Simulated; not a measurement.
An input:

Input:
```yaml
crystal:
  lattice:
    - [2.2590622655, -3.9095717372, 0.0]
    - [2.2590622655, 3.9095717372, 0.0]
    - [0.0, 0.0, 7.2913360485]
  atoms:
    - { symbol: K, position: [0.8330837592, 0.1669162408, 0.25] }
    - { symbol: K, position: [0.1669162408, 0.8330837592, 0.75] }
kpoints:
  mp_grid: { grid: [11, 11, 6] }
  band_path:
    path:
      - [[0.0, 0.0, 0.0], [-0.5, 0.5, 0.0], [-0.3334714655, 0.6665285345, 0.0]]  # Γ-Y-C_0
      - [[0.3334714655, 0.3334714655, 0.0], [0.0, 0.0, 0.0], [0.0, 0.0, 0.5], [0.3334714655, 0.3334714655, 0.5]]  # Σ_0-Γ-Z-A_0
      - [[-0.3334714655, 0.6665285345, 0.5], [-0.5, 0.5, 0.5], [-0.5, 0.5, 0.0]]  # E_0-T-Y
      - [[0.0, 0.0, 0.0], [0.0, 0.5, 0.0], [0.0, 0.5, 0.5], [0.0, 0.0, 0.5], [-0.5, 0.5, 0.5]]  # Γ-S-R-Z-T
    npoints: 10
basis: { xc_grid: 2 }
hamiltonian:
  xc: lda
  pseudopotentials: { kind: paw }
scf:
  n_extra_bands: 8
  convergence: { dr2_threshold: 0.0000000001 }
  occupations: { method: gaussian, width: 0.1 }
checkpoint: { write: metal.run }
output:
  forces: true
  stress: true
  eigenvalues: true
  cutoff_correction: 700 eV
  dos:
    e_range: [-15.0, 12.0]
    de: 0.05
    nscf_kmesh: { grid: [16, 16, 9] }
    projected: { site_lists: { cell: [K] } }
```

Q: How many symmetry operations and irreducible k-points will the run report?

A: 8 operations, 144 of 726 k-points.

Q: With a cutoff of 420 eV, how many plane waves at Γ?

A: 2539.

It took about 50 core-seconds (a rough figure) on shared server cores.

Space group P6_3/mmc (hcp (Mg type)). The first step of the workflow began from a Materials Project structure, measured or hypothetical; the Crystallography Open Database copy checked does not list it. It is not the phase usual at ambient conditions (space group No. 229). The cell was relaxed with LDA under the symmetry of its start; its stability against distortions is not shown here. Point labels and valley counts follow the cell and symmetry of the run, lower than the named group.

Potentials: the later of the program's two PAW sets.

The program is a plane-wave DFT code.
